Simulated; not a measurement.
# Computed frozen-phonon scan: WSe2 (space group P-3m1)

WSe2 (space group P-3m1)

```xyz
12
Lattice="3.2492 0.0000 0.0000 -1.6246 2.8139 0.0000 0.0000 0.0000 34.5641" Properties=species:S:1:pos:R:3 pbc="T T T"
W      1.6246     0.9380    31.3584
W      0.0000     1.8759     3.2057
W      1.6246     0.9380     9.6117
W      0.0000     1.8759    24.9524
Se     0.0000     1.8759    33.0254
Se     1.6246     0.9380     1.5387
Se     0.0000     1.8759    11.2755
Se     1.6246     0.9380    23.2886
Se     1.6246     0.9380    26.6199
Se     0.0000     1.8759     7.9442
Se     1.6246     0.9380     4.8727
Se     0.0000     1.8759    29.6914
```

A phonon pattern at Γ is frozen into this cell: atom i moves by Q times the vector below, so Q is the largest atomic displacement, in Å. The cell is held. It is a mix of nearly degenerate eigenvectors (two exactly degenerate pairs, one even and one odd under inversion, that almost coincide), so it has no parity of its own and moves W1 and W2 by different amounts.

| atom | x | y | z |
|---|---|---|---|
| W1 | 0.000 | 0.464 | 0.000 |
| W2 | 0.000 | 0.858 | 0.000 |
| W3 | 0.000 | -0.046 | 0.000 |
| W4 | 0.000 | -0.027 | 0.000 |
| Se5 | 0.000 | -0.540 | 0.000 |
| Se6 | 0.000 | -1.000 | 0.000 |
| Se7 | 0.000 | 0.055 | 0.000 |
| Se8 | 0.000 | 0.032 | 0.000 |
| Se9 | 0.000 | 0.032 | 0.000 |
| Se10 | 0.000 | 0.054 | 0.000 |
| Se11 | 0.000 | -1.000 | 0.000 |
| Se12 | 0.000 | -0.541 | 0.000 |

Computed with LDA (plane waves to 420 eV, PAW, scalar-relativistic). k mesh 9×9×1 (Γ-centred), Fermi-Dirac smearing 0.05 eV. E stands for the smeared free energy. Compression counts positive. Spin-orbit coupling is left out, though W is heavy. The cell holds a film of four WSe2 layers, with a wide vacuum between Se7 and Se8, so P is averaged over the empty space too. This structure comes from the Materials Project and wasn't matched to a measured cell, so whether it has been observed is unchecked; the measured ambient cells at hand have space group No. 194. WSe2 is run without spin polarisation. WSe2 was relaxed with its symmetry unable to fall. The zero of ΔE is the undisplaced structure.

```csv
Q (Å),ΔE (eV/cell),P (GPa),−dE/dQ from forces (eV/Å)
-0.180,1.290,1.35,13.422
-0.150,0.913,0.97,11.625
-0.120,0.595,0.63,9.599
-0.090,0.339,0.37,7.389
-0.060,0.153,0.17,5.032
-0.030,0.039,0.04,2.558
0.000,0.000,0.00,0.000
0.030,0.039,0.04,-2.616
0.060,0.157,0.18,-5.264
0.090,0.355,0.41,-7.921
0.120,0.632,0.74,-10.567
0.150,0.989,1.16,-13.185
0.180,1.423,1.69,-15.754
```

Summary:

```
Quantity                                                                                                              Value
-----------------------------------------------------------  --------------------------------------------------------------
Energy at Q = 0.180 Å                                                                                         1423 meV/cell
Space group of the distorted cell                                                            Cm (No. 8), lowered from P-3m1
Symmetry of the curve                                                   not even: the positive side lies higher at ±0.180 Å
Shape of the curve                                           a single well with its minimum at or next to zero displacement
Harmonic wavenumber from the curvature (finite differences)                                                        249 cm⁻¹
Wavenumber by perturbation theory (DFPT, on another k mesh)                                                        248 cm⁻¹
```

(A displaced cell: forces are minus the slopes of the energy, force constants its curvatures, and phonons follow from these.)
